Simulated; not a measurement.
A run. Input:

Input:
```yaml
crystal:
  lattice:
    - [6.6803981601, 0.0, 0.0]
    - [-3.34019908, 5.785394514, 0.0]
    - [0.0, 0.0, 3.6948415602]
  atoms:
    - { symbol: Zr, position: [0.4152622848, 0.4152622848, 0.5] }
    - { symbol: Zr, position: [0.0, 0.5847377152, 0.5] }
    - { symbol: Zr, position: [0.5847377152, 0.0, 0.5] }
    - { symbol: Si, position: [0.0, 0.0, 0.5] }
    - { symbol: Si, position: [0.6666666667, 0.3333333333, 0.0] }
    - { symbol: Si, position: [0.3333333333, 0.6666666667, 0.0] }
    - { symbol: Ru, position: [0.0, 0.2438632916, 0.0] }
    - { symbol: Ru, position: [0.2438632916, 0.0, 0.0] }
    - { symbol: Ru, position: [0.7561367084, 0.7561367084, 0.0] }
kpoints:
  mp_grid: { grid: [7, 7, 11] }
  band_path:
    path:
      - [[0.0, 0.0, 0.0], [0.5, 0.0, 0.0], [0.3333333333, 0.3333333333, 0.0], [0.0, 0.0, 0.0], [0.0, 0.0, 0.5], [0.5, 0.0, 0.5], [0.3333333333, 0.3333333333, 0.5], [0.0, 0.0, 0.5]]  # Γ-M-K-Γ-A-L-H-A
      - [[0.5, 0.0, 0.5], [0.5, 0.0, 0.0]]  # L-M
      - [[0.3333333333, 0.3333333333, 0.5], [0.3333333333, 0.3333333333, 0.0]]  # H-K
    npoints: 12
hamiltonian:
  xc: r2scan
  pseudopotentials: { kind: paw }
scf:
  n_extra_bands: 18
  convergence: { dr2_threshold: 0.0000000001 }
  occupations: { method: gaussian, width: 0.05 }
checkpoint: { write: metal.run }
output:
  forces: true
  stress: true
  eigenvalues: true
  cutoff_correction: 700 eV
  dos:
    e_range: [-15.0, 12.0]
    de: 0.05
    nscf_kmesh: { grid: [11, 11, 17] }
    projected: { site_lists: { cell: [Ru, Si, Zr] } }
```

Output (shortened):

```
Pseudopotential: Zr, paw, valence charge 12
Pseudopotential: Si, paw, valence charge 4
Pseudopotential: Ru, paw, valence charge 16
Functional definition: r2SCAN
Crystal: 9 atoms, lattice volume = 142.801 Å³
Basis set: ecut = 500 eV, 3589 PW (Γ), exchange–correlation on 200×200×108 points (64 copies of the dense FFT grid, shifted against one another)
Bands: 66, of which v1, the nominal top of the filled ones, is band 48 counted from 1 (47 counted from 0)
Symmetry: 12 space group operations
Space group: P-62m (ITA 189), of the structure as read, at distance tolerance 5.2e-5 Å
k-points: 48 of 539 (time reversal used)
SCF iter   1: F=—  HF=-32183.250308 eV  |F-HF|=—  |Δ(HF+E_count)|=         —  Δρ=1.15e-2  dr2=4.09e-1  dr2_τ=9.14e-2  ethr=1.77e-3  ⟨swp⟩=5.8  Hψ=11822  notcnv=0  defer=38
preconditioner: auto → Kerker (q_TF=auto, 2.554 Å⁻¹)
SCF iter   2: F=—  HF=-32183.337941 eV  |F-HF|=—  |Δ(HF+E_count)|=   8.76e-2  Δρ=6.45e-3  dr2=4.21e-2  dr2_τ=1.60e-2  ethr=4.26e-4  ⟨swp⟩=2.1  Hψ=4104  notcnv=0  defer=489
SCF iter   3: F=—  HF=-32183.337786 eV  |F-HF|=—  |Δ(HF+E_count)|=   1.55e-4  Δρ=3.06e-3  dr2=2.05e-2  dr2_τ=7.95e-4  ethr=4.39e-5  ⟨swp⟩=2.1  Hψ=3993  notcnv=0  defer=489
SCF iter   4: F=—  HF=-32183.335722 eV  |F-HF|=—  |Δ(HF+E_count)|=   2.06e-3  Δρ=6.79e-4  dr2=5.37e-4  dr2_τ=5.90e-5  ethr=2.14e-5  ⟨swp⟩=2.4  Hψ=4435  notcnv=0  defer=489
SCF iter   5: F=—  HF=-32183.335811 eV  |F-HF|=—  |Δ(HF+E_count)|=   8.90e-5  Δρ=2.72e-4  dr2=2.26e-4  dr2_τ=1.43e-5  ethr=5.59e-7  ⟨swp⟩=2.0  Hψ=4712  notcnv=0  defer=489
SCF iter   6: F=—  HF=-32183.335813 eV  |F-HF|=—  |Δ(HF+E_count)|=   2.51e-6  Δρ=7.81e-5  dr2=1.71e-5  dr2_τ=2.59e-7  ethr=2.35e-7  ⟨swp⟩=1.7  Hψ=2966  notcnv=0  defer=489
SCF iter   7: F=—  HF=-32183.335820 eV  |F-HF|=—  |Δ(HF+E_count)|=   6.44e-6  Δρ=1.45e-5  dr2=4.67e-7  dr2_τ=1.02e-8  ethr=1.79e-8  ⟨swp⟩=2.1  Hψ=3502  notcnv=0  defer=489
SCF iter   8: F=—  HF=-32183.335881 eV  |F-HF|=—  |Δ(HF+E_count)|=   6.15e-5  Δρ=4.70e-6  dr2=6.23e-8  dr2_τ=2.41e-9  ethr=4.86e-10  ⟨swp⟩=2.0  Hψ=4942  notcnv=0  defer=489
SCF iter  10: F=-32183.335881 eV  HF=-32183.335881 eV  |F-HF|=2.18e-11  |Δ(HF+E_count)|=  4.00e-10  Δρ=2.22e-7  dr2=6.94e-11  dr2_τ=4.70e-12  ethr=1.00e-12  ⟨swp⟩=9.1  Hψ=15661  notcnv=0
SCF 1 converged in 10 iterations: F = -32183.335881 eV  dr2 = 6.94e-11
NSCF: frozen V_eff on 111 k-points
NSCF: frozen V_eff on 144 k-points
SCF converged after 10 iterations
Free energy (F): -32183.335881 eV
Harris-Foulkes:  -32183.335881 eV  (|F-HF|=2.18e-11)
Internal energy: -32183.330122 eV  (E = F + TS)
E sigma→0 (E₀):  -32183.333002 eV
Entropy (-TS):   -0.005759 eV (-0.640 meV/atom)
Estimated correction to a cutoff of 700 eV: -0.017883 eV
Fermi energy:    16.724550 eV
--- Per-component energies (eV) ---
  E_band       = -621.167971
  E_kinetic    = 2675.951534
  E_local      = -7209.009803  (includes V_loc(G=0)·N_el)
  E_nonlocal   = 1338.490868
  E_hartree    = 2502.505567
  E_xc         = -1183.047104
  E_vxc        = -1596.509166  (∫ρ·V_xc dr)
  E_paw        = -20908.215872  (= ΣΔE_a)
  E_vpaw       = -935.596117  (= ΣTr[D̂ρ^β])
  E_aug_tail   = 0.000294  (compensation charges beyond the density's cutoff)
  E_vtau       = 100.493609  (kinetic-family band-sum trace: ∫τ·v_τ [+ j·A + Jᵃ·Aᵃ] dr)
  E_ewald      = -9398.349216
  E_core_change = -1.656391  (= ΣΔE_core)
  E_smearing   = -0.005759  (= −TS)
  E_closure    = 0.000000  (closes the sum)
  Σ components = -32183.335881   (vs F -32183.335881, Δ=0.00e0)
  [band-id]    e_kinetic+e_local+e_nonlocal+2·e_hartree+e_vxc+e_vpaw+e_augmentation_tail+e_vtau = -621.167648   (vs E_band -621.167971, Δ=3.23e-4)
--- Forces (eV/Å), atoms counted from 1 ---
  atom   1  Zr    -0.00027814    -0.00048175     0.00000000
  atom   2  Zr    -0.00027814     0.00048175     0.00000000
  atom   3  Zr     0.00055628     0.00000000     0.00000000
  atom   4  Si     0.00000000     0.00000000     0.00000000
  atom   5  Si     0.00000000     0.00000000     0.00000000
  atom   6  Si     0.00000000     0.00000000     0.00000000
  atom   7  Ru     0.00067419    -0.00116773     0.00000000
  atom   8  Ru    -0.00134838     0.00000000     0.00000000
  atom   9  Ru     0.00067419     0.00116773     0.00000000
  max |Σ_I F_I| component: 1.34e-16 eV/Å
--- Stress (GPa, compression-positive) ---
       -0.000158       0.000000       0.000000
        0.000000      -0.000158       0.000000
        0.000000       0.000000      -0.009466
  P = ⅓ Tr σ = -0.0033 GPa (-0.033 kbar)
--- Band table (eV; the first three rows and the last of 48) ---
  k-point 0: bands = ["-58.0011", "-57.9738", "-57.9738", "-33.9076", "-33.8793", "-33.8793", "-27.4856", "-27.3102", "-27.3102", "-27.1844", "-27.1844", "-27.1637", "-27.1497", "-27.1289", "-27.1289", "-11.4786", "-11.3544", "-11.3544", "-11.2434", …
  k-point 1: bands = ["-58.0010", "-57.9738", "-57.9738", "-33.9070", "-33.8785", "-33.8785", "-27.4853", "-27.3104", "-27.3104", "-27.1842", "-27.1842", "-27.1653", "-27.1496", "-27.1307", "-27.1307", "-11.4762", "-11.3525", "-11.3525", "-11.2587", …
  k-point 2: bands = ["-58.0008", "-57.9736", "-57.9736", "-33.9053", "-33.8763", "-33.8763", "-27.4847", "-27.3109", "-27.3109", "-27.1838", "-27.1838", "-27.1696", "-27.1491", "-27.1355", "-27.1355", "-11.4698", "-11.3473", "-11.3473", "-11.2996", …
  k-point 47: bands = ["-58.0000", "-57.9731", "-57.9731", "-33.8870", "-33.8814", "-33.8696", "-27.4818", "-27.3117", "-27.3110", "-27.1876", "-27.1846", "-27.1840", "-27.1494", "-27.1487", "-27.1464", "-11.3929", "-11.3798", "-11.3729", "-11.3572", …
```

Cost: very roughly 5 core-minutes on shared cores.

The first step of the workflow began from a Materials Project structure, measured or hypothetical; the Crystallography Open Database files this formula in space group No. 189, but the cells were not matched. Its standing as an ambient phase is unchecked. The cell was relaxed with r²SCAN under the symmetry of its start; whether a distortion lowers the energy is not shown. The run is not spin-polarised. Spin–orbit coupling is left out wherever it is not named.

Potentials: the later of the program's two PAW sets.

The program is a plane-wave DFT code.
